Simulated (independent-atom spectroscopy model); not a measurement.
Simulated: angle-resolved photoelectron peak ratio of a uniform film on a substrate, with effective attenuation lengths from TPP-2M inelastic mean free paths (nominal band gaps) corrected for elastic scattering by the single-scattering albedo, Dirac-Hartree-Slater cross sections, magic-angle geometry in the dipole approximation. Angles are from the surface normal. Film Al (2.63 g/cm³) on GaAs (5.32 g/cm³), photon energy 1486.7 eV, peaks Al 2s (film) and Ga 2p3/2 (substrate).

Attenuation lengths: 2.79 nm for the film peak in the film, 0.933 nm for the substrate peak in the film and 0.826 nm in the substrate.

Task: The model is R = R∞·[1 − exp(−d/(L_f cos θ))]/exp(−d/(L_s cos θ)), with L_f and L_s the lengths of the film and substrate peaks in the film, and R∞ = 0.3169 the ratio of the two bulk signals. How thick is the film?

```
emission angle (°)  film/substrate ratio
                 0                  13.8
                10                  14.9
                20                  18.5
                30                  27.7
                40                  53.7
                45                  85.9
                50                   157
```

Result: d = 3.8 nm. At normal emission 1 − exp(−d/L_f) = 0.744 and exp(−d/L_s) = 0.0170, which gives R ≈ 13.8.
